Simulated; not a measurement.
# CdI2-type PaAs2

Level of theory: DFT, PBEsol, scalar-relativistic, collinear spin; plane waves to 420 eV with PAW datasets, Γ-centred 8×8×4 mesh, 0.05 eV Gaussian smearing. The datasets are the program's generated set soft_2.

```
Pa As
1.0
     4.26135    0.00000    0.00000
    -2.13067    3.69043    0.00000
     0.00000    0.00000    6.23572
Pa As
1 2
Direct
  0.00000 0.00000 0.00000
  0.33333 0.66667 0.21496
  0.66667 0.33333 0.78504
```

This is a trial structure; measured cells of the compound in the Crystallography Open Database are in space group P4/nmm.

Magnetic state: non-magnetic, site spin moments none.

At this volume the pressure is -1.4 GPa; it isn't quite the equilibrium of this level of theory.

Path: Γ–M–K–Γ–A–L–H–A | L–M | H–K, with Γ = (0.000, 0.000, 0.000), M = (0.500, 0.000, 0.000), K = (0.333, 0.333, 0.000), A = (0.000, 0.000, 0.500), L = (0.500, 0.000, 0.500), H = (0.333, 0.333, 0.500) in reciprocal vectors of the calculation's cell.

Levels between -3 and 3 eV from the Fermi level at the path's named points (both spins alike):
| point | below E_F (eV) | above E_F (eV) |
| --- | --- | --- |
| Γ | -2.83 -2.23 -2.23 -0.23 -0.23 -0.23 | 1.21 1.41 1.41 1.72 2.46 2.46 |
| M | -1.33 -0.96 -0.69 -0.58 -0.38 | 1.15 1.23 1.45 1.52 1.63 2.47 2.59 2.63 |
| K | -2.35 -1.65 -1.65 -0.76 -0.76 | 0.17 1.09 1.27 1.27 1.53 1.73 1.73 2.17 2.89 |
| A | -2.20 -2.20 -1.87 -1.19 -0.28 -0.28 | 1.12 1.42 1.42 1.72 2.38 2.38 |
| L | -1.47 -1.10 -0.53 -0.25 -0.09 | 1.16 1.27 1.31 1.45 1.56 2.60 2.75 2.91 |
| H | -2.09 -1.85 -1.85 -0.40 -0.40 -0.13 | 1.31 1.31 1.31 1.46 1.71 1.71 1.73 |

(1) By these bands, is it a metal or an insulator, and if it has a gap, where are the band edges on this path?

Answer:

(1) A metal: bands cross the Fermi level.

The calculation's cell holds 43 valence electrons, an odd number. Without magnetic order each band takes two, so one stays part-filled and the crystal must be a metal. (Only strong correlation, outside this picture, could make a Mott insulator of it.)

These numbers lack spin–orbit coupling. The starting moments died out; a magnetic state reached from other starts isn't excluded. The structure is built of weakly bound layers, and this functional has no dispersion term, so their spacing and all that hangs on it (volume, the soft elastic constants, low modes, dielectric constants) are poorly given.

Run time: the run behind this (3 atoms in its input, 2 SCF iterations) took 13 s of wall time on 4 threads (processor not recorded). The program was a development build.
